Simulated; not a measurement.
The end point of a relaxation of P. Computed with PBE (plane waves to 420 eV, PAW, scalar-relativistic).

```
CELL_PARAMETERS angstrom
      2.44919     0.00000     0.00000
      0.00000     2.44919     0.00000
      0.00000     0.00000     2.44919
ATOMIC_POSITIONS crystal
  P  0.00000 0.00000 0.00000
```

Q: Determine the symmetry and give the standard cell with its independent sites.

A: Space group Pm-3m (No. 221); a = b = c = 2.4492 Å, α = β = γ = 90.00°

```tsv
atom	site	symmetry	x	y	z
P	1a	m-3m	0.0000	0.0000	0.0000
```

This is the simple cubic type.

Q: Give the shortest distances between elements (the closest pairs, up to four, under 3.6 Å).

A: P–P 2.45 Å.

- Volume per atom: 14.69 Å³

No spin polarisation in the result. The relaxed primitive cell holds an odd number of electrons. A magnetic state may lie lower.

The run could not lose the symmetry of its start.

The relaxed structure has the type that P is known to take under pressure; here it was relaxed at zero pressure, from a generated start.
